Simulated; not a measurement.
ZnInGaO₄ in space group R3m (No. 160; Pearson symbol hR7), an ordered model with Zn and Ga in separate layers (in the real crystal they mix on one site), at seven volumes, PBEsol (plane waves, PAW), shape and atoms relaxed at each. One row is withheld.

```json
[
 {"V (Å³/atom)": "10.618", "P (GPa)": "20.01", "gap on the k-mesh (eV)": "1.54"},
 {"V (Å³/atom)": "10.968", "P (GPa)": "12.21", "gap on the k-mesh (eV)": "1.41"},
 {"V (Å³/atom)": "11.318", "P (GPa)": "5.60", "gap on the k-mesh (eV)": "1.29"},
 {"V (Å³/atom)": "11.668", "P (GPa)": "0.01", "gap on the k-mesh (eV)": "1.17"},
 {"V (Å³/atom)": "12.018", "P (GPa)": "?", "gap on the k-mesh (eV)": "?"},
 {"V (Å³/atom)": "12.368", "P (GPa)": "-8.74", "gap on the k-mesh (eV)": "0.96"},
 {"V (Å³/atom)": "12.718", "P (GPa)": "-12.13", "gap on the k-mesh (eV)": "0.86"}
]
```

Fit the shown pressures and predict the withheld one.

Third-order Birch–Murnaghan: P = (3/2)B₀(x^(7/2) − x^(5/2))[1 + (3/4)(B′ − 4)(x − 1)] with x = (V₀/V)^(2/3). Least squares on the six rows gives V₀ = 11.669 Å³/atom, B₀ = 171.2 GPa, B′ = 4.53. At V = 12.018, x = 0.9805 and P = -4.72 GPa. The run itself gave -4.73 GPa.

Do the same for the gap.

A parabola in y = ln(V/V₀) gives E_g = 1.17 + (-3.8)y + (2)y² eV; at y = 0.0295 that is 1.06 eV. The run gave 1.06 eV.

The PBEsol relaxation kept the symmetry of its start. Spin–orbit coupling is left out wherever it is not named.

Potentials: the later of the program's two PAW sets.
